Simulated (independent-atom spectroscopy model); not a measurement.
NaSnAsCO₇: electron backscattering and penetration

Material: NaSnAsCO₇, density 3.197 g/cm³ (from a DFT-relaxed cell). Monte Carlo simulation with 6000 electron tracks, free-atom Dirac elastic cross sections and the Joy-Luo stopping power; no straggling, secondaries or channelling.

Beam tilt 45° from the normal.

| beam (keV) | backscatter coefficient | mean exit energy / beam energy | depth holding 99 % of tracks (nm) | median deposition depth (nm) | radius holding 90 % of exits (nm) |
| --- | --- | --- | --- | --- | --- |
| 7 | 0.37 | 0.70 | 460 | 130 | 300 |
| 15 | 0.36 | 0.72 | 1600 | 470 | 1000 |
| 20 | 0.37 | 0.71 | 2700 | 770 | 1700 |

Run: 1.1 s of CPU time on 1 thread of Intel(R) Xeon(R) Processor @ 2.60GHz (shared host), peak memory 0.87 GiB.
